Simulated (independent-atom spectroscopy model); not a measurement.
**X-ray reflectivity of Ni / Ta / Si**

Simulated: specular X-ray reflectivity by Parratt recursion with Névot-Croce roughness and Henke factors; no beam divergence or background; θ is the grazing angle of incidence, not 2θ. Photon energy 8047.8 eV; layers from the top.

```
layer  density (g/cm³)  thickness (nm)  roughness of its top (nm)
   Ni             8.82            37.3                       0.63
   Ta            16.18            40.1                       0.23
   Si             2.33       substrate                       0.38
```

```tsv
θ (°)	log₁₀ R
0.06	0.00
0.07	0.00
0.08	0.00
0.09	0.00
0.1	0.00
0.11	-0.01
0.12	-0.01
0.13	-0.01
0.14	-0.01
0.15	-0.01
0.16	-0.01
0.17	-0.01
0.18	-0.01
0.19	-0.01
0.2	-0.01
0.21	-0.01
0.22	-0.01
0.23	-0.01
0.24	-0.01
0.25	-0.02
0.26	-0.02
0.27	-0.02
0.28	-0.02
0.29	-0.02
0.3	-0.02
0.31	-0.02
0.32	-0.03
0.33	-0.03
0.34	-0.03
0.35	-0.03
0.36	-0.04
0.37	-0.05
0.38	-0.06
0.39	-0.09
0.4	-0.18
0.41	-0.99
0.42	-0.29
0.43	-0.25
0.44	-0.53
0.45	-1.30
0.46	-0.47
0.47	-0.31
0.48	-0.36
0.49	-0.60
0.5	-1.22
0.51	-1.18
0.52	-0.83
0.53	-0.73
0.54	-0.83
0.55	-1.01
```

The reflectivity stays below one half from 0.44° on. Away from its ends the grid shows 3 minima deeper than 0.02 in log₁₀ R, and log₁₀ R is -1.0 at 0.55°.
